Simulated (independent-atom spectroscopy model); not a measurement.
Model calculation of the refractive index n = 1 − δ + i β from Henke atomic scattering factors, independent atoms; the tables cover 30 eV to 30 keV.

The intended calculation: Te₂Ru, density 8.703 g/cm³, photon energy 676.8 eV.

Problem. This was typed. What does the program do?

```yaml
formula: TeRu2
density: 8.703   # g/cm3
photon_energy: 676.8   # eV
```

Solution. It runs and returns δ = 2.025e-03, β = 1.735e-03. The atom counts were typed in reverse order, TeRu₂ for Te₂Ru. The sound input gives δ = 1.680e-03 and β = 1.866e-03.
